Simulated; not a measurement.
Data:

FeClO:
```xyz
6
Lattice="3.2840 0.0000 0.0000 0.0000 3.7584 0.0000 0.0000 0.0000 8.0014" Properties=species:S:1:pos:R:3 pbc="T T T"
Fe     1.6420     0.0000     0.9356
Fe     0.0000     1.8792     7.0658
Cl     0.0000     0.0000     2.6401
Cl     1.6420     1.8792     5.3613
O      0.0000     0.0000     7.6316
O      1.6420     1.8792     0.3698
```
The run is spin-polarised; directions of the spins, atom by atom: ↓ ↑ 0 0 0 0.

This is the r²SCAN+D4-relaxed structure.

Question: All from r²SCAN+D4 in a plane-wave PAW code, unless another level is named. Predict the hole effective mass.

Answer: 0.98, 3.6, 4.1 mₑ (principal values).

Question: And the band gap?

Answer: 0.67 eV (indirect).

Question: Next, the smallest direct gap on the standard path?

Answer: 1.01 eV.

Space group Pmmn. The workflow started from a Materials Project entry (that database holds measured and hypothetical structures alike); the Crystallography Open Database files this formula in space group No. 59, but the cells were not matched. Its standing as an ambient phase is unchecked. The cell was relaxed with r²SCAN+D4 under the symmetry of its start, as lowered by the spin order; its stability against distortions is not shown here. The final state is antiferromagnetic, chosen from 4 collinear starts compared on coarse meshes (ties went to the first, and starts can fall back to one state), not a proven ground state. Other orbital occupations within this spin state were not tried. No Hubbard U is applied.

Potentials: the later of the program's two PAW sets.
